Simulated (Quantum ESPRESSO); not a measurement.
# LiGaH4 (Cmcm) under strain

```xyz
12
Lattice="3.2123 -3.4644 0.0000 3.2123 3.4644 0.0000 0.0000 0.0000 6.0897" Properties=species:S:1:pos:R:3 pbc="T T T"
Li     3.2123    -0.5154     4.5673
Li     3.2123     0.5154     1.5224
Ga     3.2123     2.2347     4.5673
Ga     3.2123    -2.2347     1.5224
H      3.2123     1.2102     3.3241
H      3.2123    -1.2102     2.7656
H      3.2123    -1.2102     0.2793
H      3.2123     1.2102     5.8104
H      5.1275    -0.3284     4.5673
H      1.2972     0.3284     1.5224
H      5.1275     0.3284     1.5224
H      1.2972    -0.3284     4.5673
```
The cell was made here from a computed Materials Project entry: atoms relaxed in the unchanged cell (PBE without dispersion, pw.x of a modified build of Quantum ESPRESSO, symmetry kept). The parent is LiGaH4 in Cmcm; whether this form has been observed was not checked. Stability against distortions was not tested.

The last row's change in full: strained by +2 % along the third axis of the standard frame and by -1 % across it, atoms relaxed (PBE, pw.x of Quantum ESPRESSO); the other rows go along the same path.

Method: field gradients by the PAW reconstruction of the field gradient on a scalar-relativistic PBE ground state (Quantum ESPRESSO, JTH datasets), 30 Ha, k-mesh 5×5×4 through Γ. Values are those of the named site's first atom. Cores are frozen. Against all-electron runs on small test molecules, this scheme's |Vzz| missed by +6 % on Li, −8 % on Ga, −3 to +1 % on H. The structure is static (0 K, no zero-point motion).

Unchanged cell: Vzz Ga (a.u.) = 0.439.

Problem. How do these values move along the path (axial strain (%): -2, +2)?

Solution. 
```tsv
axial strain (%)	Vzz Ga (a.u.)
-2	0.482
0	0.439
+2	0.398
```
